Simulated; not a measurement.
Input file for the program:

Input:
```yaml
crystal:
  lattice:
    - [0.0, 2.0363343106, 2.0363343106]
    - [2.0363343106, 0.0, 2.0363343106]
    - [2.0363343106, 2.0363343106, 0.0]
  atoms:
    - { symbol: Ag, position: [0.0, 0.0, 0.0] }
kpoints:
  mp_grid: { grid: [17, 17, 17] }
  band_path:
    path:
      - [[0.0, 0.0, 0.0], [0.5, 0.0, 0.5], [0.625, 0.25, 0.625]]  # Γ-X-U
      - [[0.375, 0.375, 0.75], [0.0, 0.0, 0.0], [0.5, 0.5, 0.5], [0.5, 0.25, 0.75], [0.5, 0.0, 0.5]]  # K-Γ-L-W-X
    npoints: 18
basis: { xc_grid: 2 }
hamiltonian:
  xc: pbe
  dispersion: d3bj
  pseudopotentials: { kind: paw }
scf:
  n_extra_bands: 8
  convergence: { dr2_threshold: 0.0000000001 }
  occupations: { method: gaussian, width: 0.1 }
checkpoint: { write: metal.run }
output:
  forces: true
  stress: true
  eigenvalues: true
  cutoff_correction: 700 eV
  dos:
    e_range: [-15.0, 12.0]
    de: 0.05
    nscf_kmesh: { grid: [26, 26, 26] }
    projected: { site_lists: { cell: [Ag] } }
```

Output (shortened):

```
Pseudopotential: Ag, paw, valence charge 19
Functional definition: PBE
Crystal: 1 atoms, lattice volume = 16.888 Å³
Basis set: ecut = 420 eV, 331 PW (Γ), exchange–correlation on 40×40×40 points (8 copies of the dense FFT grid, shifted against one another)
Bands: 18, of which v1, the nominal top of the filled ones, is band 10 counted from 1 (9 counted from 0)
Symmetry: 48 space group operations
Space group: Fm-3m (ITA 225), of the structure as read, at distance tolerance 2.6e-5 Å
k-points: 165 of 4913
SCF iter   1: F=—  HF=-7591.129194 eV  |F-HF|=—  |Δ(HF+E_count)|=         —  Δρ=9.73e-4  dr2=5.96e-5  ethr=1.77e-3  ⟨swp⟩=4.8  Hψ=13983  notcnv=0  defer=69
preconditioner: auto → none
SCF iter   2: F=—  HF=-7591.129194 eV  |F-HF|=—  |Δ(HF+E_count)|=   4.08e-8  Δρ=7.28e-4  dr2=4.78e-5  ethr=3.14e-7  ⟨swp⟩=2.1  Hψ=5460  notcnv=0  defer=122
SCF iter   3: F=—  HF=-7591.129205 eV  |F-HF|=—  |Δ(HF+E_count)|=   1.11e-5  Δρ=4.42e-4  dr2=1.20e-5  ethr=2.52e-7  ⟨swp⟩=1.4  Hψ=2731  notcnv=0  defer=122
SCF iter   4: F=—  HF=-7591.129217 eV  |F-HF|=—  |Δ(HF+E_count)|=   1.22e-5  Δρ=2.19e-4  dr2=1.02e-6  ethr=6.33e-8  ⟨swp⟩=2.2  Hψ=3292  notcnv=0  defer=122
SCF iter   5: F=—  HF=-7591.129216 eV  |F-HF|=—  |Δ(HF+E_count)|=   1.10e-6  Δρ=1.46e-4  dr2=3.52e-6  ethr=5.38e-9  ⟨swp⟩=2.0  Hψ=3988  notcnv=0  defer=122
SCF iter   6: F=—  HF=-7591.129215 eV  |F-HF|=—  |Δ(HF+E_count)|=   6.65e-7  Δρ=8.36e-5  dr2=1.16e-6  ethr=5.38e-9  ⟨swp⟩=2.2  Hψ=3286  notcnv=0  defer=122
SCF iter   7: F=—  HF=-7591.129215 eV  |F-HF|=—  |Δ(HF+E_count)|=   2.30e-7  Δρ=4.62e-5  dr2=3.55e-7  ethr=5.38e-9  ⟨swp⟩=1.0  Hψ=2403  notcnv=0  defer=122
SCF iter   8: F=—  HF=-7591.129215 eV  |F-HF|=—  |Δ(HF+E_count)|=   9.93e-8  Δρ=5.49e-6  dr2=5.10e-9  ethr=1.87e-9  ⟨swp⟩=2.5  Hψ=3338  notcnv=0  defer=122
SCF iter  10: F=-7591.129215 eV  HF=-7591.129215 eV  |F-HF|=5.46e-12  |Δ(HF+E_count)|=  3.37e-11  Δρ=8.05e-8  dr2=1.05e-12  ethr=1.00e-12  ⟨swp⟩=7.2  Hψ=10943  notcnv=0
SCF 1 converged in 10 iterations: F = -7591.129215 eV  dr2 = 1.05e-12
NSCF: frozen V_eff on 110 k-points
NSCF: frozen V_eff on 511 k-points
SCF converged after 10 iterations
Free energy (F): -7591.129215 eV
Harris-Foulkes:  -7591.129215 eV  (|F-HF|=5.46e-12)
Internal energy: -7591.126934 eV  (E = F + TS)
E sigma→0 (E₀):  -7591.128075 eV
Entropy (-TS):   -0.002281 eV (-2.281 meV/atom)
Estimated correction to a cutoff of 700 eV: -0.001879 eV
Fermi energy:    17.695858 eV
--- Per-component energies (eV) ---
  E_band       = -230.434687
  E_kinetic    = 527.696626
  E_local      = -2178.634959  (includes V_loc(G=0)·N_el)
  E_nonlocal   = 79.819866
  E_hartree    = 993.615775
  E_xc         = -185.172340
  E_vxc        = -235.324113  (∫ρ·V_xc dr)
  E_paw        = -3901.844610  (= ΣΔE_a)
  E_vpaw       = -411.224045  (= ΣTr[D̂ρ^β])
  E_aug_tail   = 0.000325  (compensation charges beyond the density's cutoff)
  E_ewald      = -2926.012701
  E_disp       = -0.594915  (pairwise vdW)
  E_smearing   = -0.002281  (= −TS)
  E_closure    = 0.000000  (closes the sum)
  Σ components = -7591.129215   (vs F -7591.129215, Δ=0.00e0)
  [band-id]    e_kinetic+e_local+e_nonlocal+2·e_hartree+e_vxc+e_vpaw+e_augmentation_tail = -230.434752   (vs E_band -230.434687, Δ=-6.44e-5)
--- Forces (eV/Å), atoms counted from 1 ---
  atom   1  Ag     0.00000000     0.00000000     0.00000000
  max |Σ_I F_I| component: 0.0 eV/Å
--- Stress (GPa, compression-positive) ---
       -0.000961       0.000000       0.000000
        0.000000      -0.000961       0.000000
        0.000000       0.000000      -0.000961
  P = ⅓ Tr σ = -0.0010 GPa (-0.010 kbar)
--- Band table (eV; the first three rows and the last of 165) ---
  k-point 0: bands = ["-74.4092", "-37.7969", "-37.7969", "-37.7969", "9.7318", "12.7611", "12.7611", "12.7611", "13.8175", "13.8175", "33.4876", "37.1230", "37.1230", "37.1230", "42.1069", "43.0599", "43.0599", "43.0599"]
  k-point 1: bands = ["-74.4086", "-37.8027", "-37.7978", "-37.7978", "9.8413", "12.7352", "12.7919", "12.7919", "13.8055", "13.8055", "33.5165", "36.2286", "37.1766", "37.1766", "42.1307", "42.9133", "42.9133", "43.4648"]
  k-point 2: bands = ["-74.4069", "-37.8193", "-37.8003", "-37.8003", "10.1559", "12.6772", "12.8703", "12.8703", "13.7837", "13.7837", "33.2328", "34.7802", "37.3088", "37.3088", "41.1618", "42.4253", "42.4253", "45.4619"]
  k-point 164: bands = ["-74.3853", "-37.9159", "-37.9056", "-37.8618", "11.8595", "12.3432", "12.6112", "13.8342", "14.8170", "22.6954", "24.0036", "24.9597", "26.1123", "39.7293", "40.2416", "42.4940", "46.0482", "50.2858"]
```

Cost: about 9 core-seconds (a rough figure) on shared cores.

The cell was relaxed with PBE+D3(BJ) under the symmetry of its start. No spin polarisation was allowed. The pairwise dispersion correction was not fitted to metals. Spin–orbit coupling is left out wherever it is not named.

Potentials: the later of the program's two PAW sets.

The program is a plane-wave DFT code.
